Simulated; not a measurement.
NbO (Pm-3m), relaxed with PBE (plane waves, PAW): a = b = c = 4.2335 Å, α = β = γ = 90.00°.

- ΔH_f (eV/atom) = -2.00
- B₀ by P(V) fit (GPa) = 242

**Question.** The same phase is relaxed and computed with PBEsol in the same code. What are the cell and these values now?

**Answer.** a = b = c = 4.1910 Å, α = β = γ = 90.00°.

- ΔH_f (eV/atom): -2.09
- B₀ by P(V) fit (GPa): 264

Standing as an ambient phase not checked: NbO, Pm-3m (Nb on 3c, O on 3d). All cells were relaxed under the symmetry of their starts (and spin orders); stability against distortions was not tested throughout. Rows with no word on spin ran without spin polarisation. Spin–orbit coupling is left out wherever it is not named.

Potentials: the later of the program's two PAW sets.

The program is a plane-wave DFT code.

Formation energies count from the lowest solids of the elements computed at the same level, not from gases.
